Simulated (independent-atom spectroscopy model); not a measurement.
CeAl₃Au: neutron scattering length density

Material: CeAl₃Au, density 6.83 g/cm³ (from a DFT-relaxed cell). Computed from tabulated neutron scattering lengths and cross sections; absorption goes as the wavelength, and magnetic scattering is left out.

Wavelength 1 Å.

```
Scattering length density                                : 2.27 × 10⁻⁶ Å⁻²
Critical q                                               : 0.0107 Å⁻¹
Absorption coefficient                                   : 0.547 cm⁻¹
Incoherent coefficient                                   : 0.00447 cm⁻¹
N × coherent cross section (no crystal structure)        : 0.145 cm⁻¹
1/e length, absorption and incoherent                    : 18.1 mm
X-ray scattering length density at Cu Kα (rₑNΣf₁, Henke) : 47.3 × 10⁻⁶ Å⁻²
```
